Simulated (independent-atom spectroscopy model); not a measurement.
## X-ray reflectivity of GaAs / In / SiO₂

Model calculation of the specular X-ray reflectivity by Parratt recursion with Névot-Croce roughness and Henke factors; no beam divergence or background; θ is the grazing angle of incidence, not 2θ. Photon energy 8047.8 eV; layers from the top.

```
layer  density (g/cm³)  thickness (nm)  roughness of its top (nm)
 GaAs             5.07            8.46                       0.98
   In             6.74            5.12                       0.31
 SiO₂              2.2       substrate                       0.64
```

(θ (°), log₁₀ R): (0.100, -0.01), (0.150, -0.02), (0.200, -0.03), (0.250, -0.07), (0.300, -0.18), (0.350, -0.46), (0.400, -1.15), (0.450, -2.46), (0.500, -1.77), (0.550, -1.61), (0.600, -1.75), (0.650, -2.10), (0.700, -2.76), (0.750, -4.59), (0.800, -3.51), (0.850, -3.20), (0.900, -3.33), (0.950, -3.85), (1.000, -6.21), (1.050, -4.09), (1.100, -3.66), (1.150, -3.56), (1.200, -3.64), (1.250, -3.86), (1.300, -4.15), (1.350, -4.37), (1.400, -4.38), (1.450, -4.37), (1.500, -4.45), (1.550, -4.66), (1.600, -5.01), (1.650, -5.59), (1.700, -6.60), (1.750, -6.48), (1.800, -6.03), (1.850, -5.84), (1.900, -5.69), (1.950, -5.56), (2.000, -5.46), (2.050, -5.42)

The reflectivity stays below one half from 0.35° on. Away from its ends the grid shows 4 minima deeper than 0.02 in log₁₀ R, and log₁₀ R is -5.4 at 2.05°.
